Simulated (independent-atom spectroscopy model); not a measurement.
## Ti₃B₄: ion backscattering

Material: Ti₃B₄, density 4.572 g/cm³ (from a DFT-relaxed cell). Calculated for a thin film: kinematic factor at the mean atomic weight, Rutherford cross section in the laboratory frame with L'Ecuyer screening, area = atoms × cross section. Energy loss, isotope splitting and nuclear resonances are left out, resolution is ideal, and atoms about as light as the ion give no peak.

Input settings:

```yaml
task: "rbs"
elements: ["Ti", "B"]
counts: [3, 4]
density: 4.572   # g/cm^3
ion: "He"
ion_energy: 2.0   # MeV
scattering_angle: 120   # deg
```

Conditions: 2 MeV ⁴He ions, scattering angle 120°.

| energy (keV) | assignment | relative intensity | kinematic factor | cross section (b/sr) |
| --- | --- | --- | --- | --- |
| 619 | B | 5.9 | 0.3093 | 0.0486 |
| 1555 | Ti | 100.0 | 0.7776 | 1.10 |
